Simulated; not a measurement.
Input file for the program:

Input:
```yaml
crystal:
  lattice:
    - [5.7415656773, 0.0, 0.0]
    - [0.0, 5.7415656773, 0.0]
    - [0.0, 0.0, 32.0]
  periodic: [true, true, false]
  atoms:
    - { symbol: As, position: [0.0, 0.0, 0.5] }
    - { symbol: As, position: [0.5, 0.5, 0.5] }
    - { symbol: As, position: [0.1522719665, 0.6522719665, 0.5416992371] }
    - { symbol: As, position: [0.8477280335, 0.3477280335, 0.5416992371] }
    - { symbol: As, position: [0.3477280335, 0.1522719665, 0.4583007629] }
    - { symbol: As, position: [0.6522719665, 0.8477280335, 0.4583007629] }
kpoints:
  mp_grid: { grid: [10, 10, 1] }
basis: { xc_grid: 2 }
hamiltonian:
  xc: pbe
  pseudopotentials: { kind: paw }
scf:
  occupations: { method: gaussian, width: 0.05 }
relax:
  f_tol: 0.002
  max_steps: 80
  cell: { stress_2d_tol: 0.01 }
output:
  eigenvalues: true
```

Output (shortened):

```
Pseudopotential: As, paw, valence charge 15
Functional definition: PBE
Crystal: 6 atoms, lattice volume = 1054.898 Å³
Basis set: ecut = 420 eV, 20727 PW (Γ), exchange–correlation on 80×80×432 points (8 copies of the dense FFT grid, shifted against one another)
Bands: 54, of which v1, the nominal top of the filled ones, is band 45 counted from 1 (44 counted from 0)
Symmetry: 8 space group operations
Space group: P-421m (ITA 113), of the structure as read, at distance tolerance 1.0e-4 Å
k-points: 21 of 100
SCF 1 converged in 9 iterations: F = -29134.988855 eV  dr2 = 1.33e-10
relax step   1: F+E_penalty+E_count = -29134.98885453 eV  Δ(F+E_penalty+E_count) = +0.000e0 eV  max|allowed force component| = 1.526e-2 eV/Å  Δτ_max = 0.0000 Å  P = -0.149 N/m  Ω = 1054.898 Å³  fix = [c, alpha, beta]  reactions: c +0.000 N/m  (9 SCF iters, …
Crystal: 6 atoms, lattice volume = 1051.569 Å³
Basis set: ecut = 420 eV, 20695 PW (Γ), exchange–correlation on 80×80×432 points (8 copies of the dense FFT grid, shifted against one another)
SCF 2 converged in 5 iterations: F = -29134.989520 eV  dr2 = 4.39e-9
relax step   2: F+E_penalty+E_count = -29134.98951961 eV  Δ(F+E_penalty+E_count) = -6.651e-4 eV  max|allowed force component| = 1.155e-3 eV/Å  Δτ_max = 0.0017 Å  P = -0.043 N/m  Ω = 1051.569 Å³  energy of the carried Pulay correction = +5.474e-5 eV  fix = [c, …
Crystal: 6 atoms, lattice volume = 1048.809 Å³
Basis set: ecut = 420 eV, 20647 PW (Γ), exchange–correlation on 80×80×432 points (8 copies of the dense FFT grid, shifted against one another)
SCF 3 converged in 8 iterations: F = -29134.989675 eV  dr2 = 7.06e-13
relax step   3: F+E_penalty+E_count = -29134.98967461 eV  Δ(F+E_penalty+E_count) = -1.550e-4 eV  max|allowed force component| = 4.898e-3 eV/Å  Δτ_max = 0.0050 Å  P = -0.005 N/m  Ω = 1048.809 Å³  energy of the carried Pulay correction = +1.003e-4 eV  fix = [c, …
Crystal: 6 atoms, lattice volume = 1048.919 Å³
SCF 4 converged in 6 iterations: F = -29134.989685 eV  dr2 = 1.50e-11
relax step   4: F+E_penalty+E_count = -29134.98968532 eV  Δ(F+E_penalty+E_count) = -1.071e-5 eV  max|allowed force component| = 4.873e-4 eV/Å  Δτ_max = 0.0013 Å  P = +0.000 N/m  Ω = 1048.919 Å³  energy of the carried Pulay correction = +9.844e-5 eV  fix = [c, …
Crystal: 6 atoms, lattice volume = 1048.919 Å³
SCF 5 converged in 6 iterations: F = -29134.989593 eV  dr2 = 1.85e-13
relax step   5: F+E_penalty+E_count = -29134.98959337 eV  Δ(F+E_penalty+E_count) = +9.195e-5 eV  max|allowed force component| = 4.871e-4 eV/Å  Δτ_max = 0.0000 Å  P = +0.000 N/m  Ω = 1048.919 Å³  fix = [c, alpha, beta]  reactions: c +0.000 N/m  stress off …
SCF converged after 6 iterations
Stability not checked: this state was not tested for a lower state beside it, because too few of the mixer's solves of this state at the end of the SCF gave a …
Free energy (F): -29134.989593 eV
Harris-Foulkes:  -29134.989593 eV  (|F-HF|=2.47e-10)
Internal energy: -29134.985202 eV  (E = F + TS)
E sigma→0 (E₀):  -29134.987398 eV
Entropy (-TS):   -0.004391 eV (-0.732 meV/atom)
Fermi energy:    -4.219775 eV
--- Per-component energies (eV) ---
  E_band       = -2757.335690
  E_kinetic    = 609.972801
  E_local      = -161022.546418  (includes V_loc(G=0)·N_el)
  E_nonlocal   = -4024.881112
  E_hartree    = 80375.297413
  E_xc         = -471.419178
  E_vxc        = -469.495150  (∫ρ·V_xc dr)
  E_paw        = -11006.790838  (= ΣΔE_a)
  E_vpaw       = 1399.019413  (= ΣTr[D̂ρ^β])
  E_aug_tail   = 0.000048  (compensation charges beyond the density's cutoff)
  E_ewald      = 66405.382081
  E_smearing   = -0.004391  (= −TS)
  E_closure    = 0.000000  (closes the sum)
  Σ components = -29134.989593   (vs F -29134.989593, Δ=0.00e0)
--- Forces (eV/Å), atoms counted from 1 ---
  atom   1  As     0.00000000     0.00000000     0.00000000
  atom   2  As     0.00000000     0.00000000     0.00000000
  atom   3  As    -0.00048711    -0.00048711     0.00024395
  atom   4  As     0.00048711     0.00048711     0.00024395
  atom   5  As     0.00048711    -0.00048711    -0.00024395
  atom   6  As    -0.00048711     0.00048711    -0.00024395
  max |Σ_I F_I| component: 1.39e-17 eV/Å
--- 2D stress c σ (N/m, compression-positive) ---
        0.000105       0.000000       0.000000
        0.000000       0.000105       0.000000
        0.000000       0.000000       0.000000
  P = ½ c Tr σ = 0.0001 N/m
--- Band table (eV; the first three rows and the last of 21) ---
  k-point 0: bands = ["-40.9516", "-40.9475", "-40.9419", "-40.9419", "-40.9419", "-40.9403", "-40.9388", "-40.9388", "-40.9258", "-40.9251", "-40.5921", "-40.5896", "-40.5648", "-40.5648", "-40.5372", "-40.5305", "-40.5252", "-40.5252", "-40.4628", …
  k-point 1: bands = ["-40.9515", "-40.9477", "-40.9421", "-40.9418", "-40.9416", "-40.9403", "-40.9388", "-40.9388", "-40.9258", "-40.9251", "-40.5920", "-40.5896", "-40.5649", "-40.5649", "-40.5369", "-40.5305", "-40.5253", "-40.5252", "-40.4628", …
  k-point 2: bands = ["-40.9513", "-40.9481", "-40.9421", "-40.9416", "-40.9411", "-40.9405", "-40.9390", "-40.9389", "-40.9257", "-40.9251", "-40.5917", "-40.5896", "-40.5652", "-40.5652", "-40.5363", "-40.5307", "-40.5255", "-40.5253", "-40.4628", …
  k-point 20: bands = ["-40.9495", "-40.9495", "-40.9412", "-40.9412", "-40.9411", "-40.9411", "-40.9395", "-40.9395", "-40.9254", "-40.9254", "-40.5895", "-40.5895", "-40.5669", "-40.5669", "-40.5315", "-40.5315", "-40.5270", "-40.5270", "-40.4620", …
  ° read free of the cell's end (the report's vacuum.weakly_bound_levels)
--- Relaxed structure (4 steps of the walk, 4 accepted, 1 SCFs on fresh bases) ---
  F+E_penalty+E_count = -29134.98959337 eV   max|allowed force component| = 4.871e-4 eV/Å   (the final SCF, on the basis selected at the relaxed cell)
  cell:  # Å, volume = 1048.9188 Å³
    - [5.725269666808806, 0.0, 0.0]
    - [0.0, 5.725269666808806, -1.806856656539344e-129]
    - [0.0, -1.007032162635626e-128, 32.0]
  atoms:
    - { symbol: As, position: [0.0, 0.0, 0.5] }
    - { symbol: As, position: [0.5, 0.5, 0.5] }
    - { symbol: As, position: [0.15246298891544452, 0.6524629889154445, 0.5418591350542112] }
    - { symbol: As, position: [0.8475370110845554, 0.3475370110845554, 0.5418591350542112] }
    - { symbol: As, position: [0.3475370110845554, 0.15246298891544452, 0.45814086494578876] }
    - { symbol: As, position: [0.6524629889154445, 0.8475370110845554, 0.45814086494578876] }
```

Cost: very roughly 9 core-minutes on shared cores.

Space group P-42_1m. The layer was typed in or built on a layer type; whether it exists free-standing was not checked. The PBE relaxation kept the symmetry of its start; its stability against distortions is not shown here. Spin–orbit coupling is left out wherever it is not named.

Potentials: the later of the program's two PAW sets.

The program is a plane-wave DFT code.
